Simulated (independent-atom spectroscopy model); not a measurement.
BaCr₂P₄O₁₄: electron backscattering and penetration

Material: BaCr₂P₄O₁₄, density 3.368 g/cm³ (from a DFT-relaxed cell). Monte Carlo simulation with 6000 electron tracks, free-atom Dirac elastic cross sections and the Joy-Luo stopping power; no straggling, secondaries or channelling.

Beam tilt 30° from the normal.

```
beam (keV)  backscatter coefficient  mean exit energy / beam energy  depth holding 99 % of tracks (nm)  median deposition depth (nm)  radius holding 90 % of exits (nm)
         7                     0.26                            0.66                                450                           140                                270
        20                     0.27                            0.66                               2600                           810                               1700
        30                     0.26                            0.67                               5200                          1600                               3200
```

Run: 1.6 s of CPU time on 1 thread of Intel(R) Xeon(R) Processor @ 2.60GHz (shared host), peak memory 0.87 GiB.
